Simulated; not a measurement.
# How far is this YNb₄N from the hull?

The calculation used DFT PBE, scalar-relativistic, plane waves, PAW. Settings: cutoff 420 eV, Γ-centred meshes spaced at most about 0.3 Å⁻¹, and about 0.25 Å⁻¹ or finer for metals (2π included), Gaussian smearing. No spin polarisation.

The zero of energy is the elements' standard structures at the same level (N₂ as a molecule); no fitted shifts are applied.

These are static total energies at zero pressure.

The competitors are the elements and 7 reference phases of this chemical system (from databases or known types: Nb2N, Nb3N5, Nb4N3, Nb4N5, Nb5N6, NbN, YN), relaxed at the same level; other known phases may be missing.

The candidate was reached from: MgTiH4 type (P4/mmm).

```yaml
crystal:
  lattice:
    - [3.88209, 0.00000, 0.00000]
    - [0.00000, 3.88209, 0.00000]
    - [0.00000, 0.00000, 7.90809]
  atoms:
    - { symbol: Y, position: [0.50000, 0.50000, 0.50000] }
    - { symbol: Nb, position: [0.00000, 0.50000, 0.83326] }
    - { symbol: Nb, position: [0.50000, 0.00000, 0.83326] }
    - { symbol: Nb, position: [0.00000, 0.50000, 0.16674] }
    - { symbol: Nb, position: [0.50000, 0.00000, 0.16674] }
    - { symbol: N, position: [0.00000, 0.00000, 0.00000] }
```

The lowest competing mixture at this composition:

```csv
phase,space group,source,share of atoms,ΔE_f (eV/atom)
Nb,-,element,0.6667,0.000
YN,Fm-3m (No. 225),textbook type,0.3333,-1.699
```

**Question.** What are the hull's energy here, the candidate's formation energy and its margin?

**Answer.** The hull lies at -0.566 eV/atom, the weighted sum of the last column. The candidate has 0.400 eV/atom, which is 0.97 eV/atom above it. The candidate matches no cell in the subsets of the Crystallography Open Database and the Materials Project at hand. The margin is far too high for a likely synthesis.
